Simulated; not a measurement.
Relaxed-ion elastic tensor of BiOF in space group P4/nmm (No. 129; Bi on 2c, O on 2a, F on 2c) in GPa (Voigt order), DFT-LDA with PAW potentials; density 9.76 g/cm³, 13.84 Å³ per atom.

```
 186  86.2  83.3   0.0   0.0   0.0
86.2   186  83.3   0.0   0.0   0.0
83.3  83.3   160   0.0   0.0   0.0
 0.0   0.0   0.0  20.8   0.0   0.0
 0.0   0.0   0.0   0.0  20.8   0.0
 0.0   0.0   0.0   0.0   0.0  58.9
```

Task: Is the crystal mechanically stable?

Result: Yes: the smallest eigenvalue of C is 20.8 GPa.

Task: Work out the Voigt, Reuss and Hill averages.

Result: K_V = 115, K_R = 115, K_H = 115; G_V = 38.7, G_R = 32.0, G_H = 35.4 GPa.

Task: Give Young's modulus, Poisson's ratio, Pugh's ratio and the universal anisotropy index.

Result: E = 9KG/(3K + G) = 96.2 GPa; ν = 0.36; K/G = 3.25 (ductile by the Pugh limit of 1.75); A_U = 5G_V/G_R + K_V/K_R − 6 = 1.07.

Task: Estimate the sound speeds and the Debye temperature.

Result: v_l = √((K + 4G/3)/ρ) = 4080 m/s, v_t = √(G/ρ) = 1900 m/s, mean 2140 m/s; Θ = (h/k)(3n/4πV)^(1/3) v_m = 266 K.

Task: How much does each axis shrink under pressure?

Result: Linear compressibilities β_i = Σ_j S_ij (j = 1 to 3): x 2.6, y 2.6, z 3.6 per TPa.

The workflow started from a Materials Project entry (that database holds measured and hypothetical structures alike); the Crystallography Open Database files this formula in space group No. 129, but the cells were not matched. Its standing as an ambient phase is unchecked. The LDA relaxation kept the symmetry of its start; whether a distortion lowers the energy is not shown. A crystal of weakly bound units computed without a dispersion correction: the cell and the soft elastic constants depend strongly on that. Scalar-relativistic: spin–orbit coupling is off unless named, which matters more the heavier the elements.

Potentials: the later of the program's two PAW sets.
